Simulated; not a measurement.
SiW3 in space group Fm-3m (No. 225; Si on 4a, W on 4b, W on 8c) under volume change, DFT-PBEsol with PAW potentials, scaled uniformly.

```
V (Å³/atom)  E − E(relaxed) (meV/atom)  P (GPa)
-----------  -------------------------  -------
13.469                           125.6    32.79
13.913                             ___      ___
14.357                            12.5     9.25
14.801                             0.0     0.00
15.245                            11.2    -7.91
15.689                             ___      ___
16.133                            91.4   -20.24
```

### Question
Complete the blanks.

### Answer

- 15.689, E − E(relaxed) (meV/atom): 42.8
- 15.689, P (GPa): -14.67
- 13.913, E − E(relaxed) (meV/atom): 52.7
- 13.913, P (GPa): 20.09

### Question
What does a third-order Birch–Murnaghan fit give for V₀, B₀ and B′?

### Answer
V₀ = 14.80 Å³/atom, B₀ = 284 GPa, B′ = 4.3.

The cell is a constructed one: a structure type filled with these elements; neither database checked (COD, Materials Project) lists it. Whether it is the stable phase at ambient conditions was not checked. The cell was relaxed with PBEsol under the symmetry of its start; its stability against distortions is not shown here. No spin polarisation was allowed. Scalar-relativistic: spin–orbit coupling is off unless named, which matters more the heavier the elements.

Potentials: the earlier of the program's two PAW sets. The files were generated under PBE; for other functionals the program regenerates the frozen cores, and for LDA and PBEsol the local potential too.
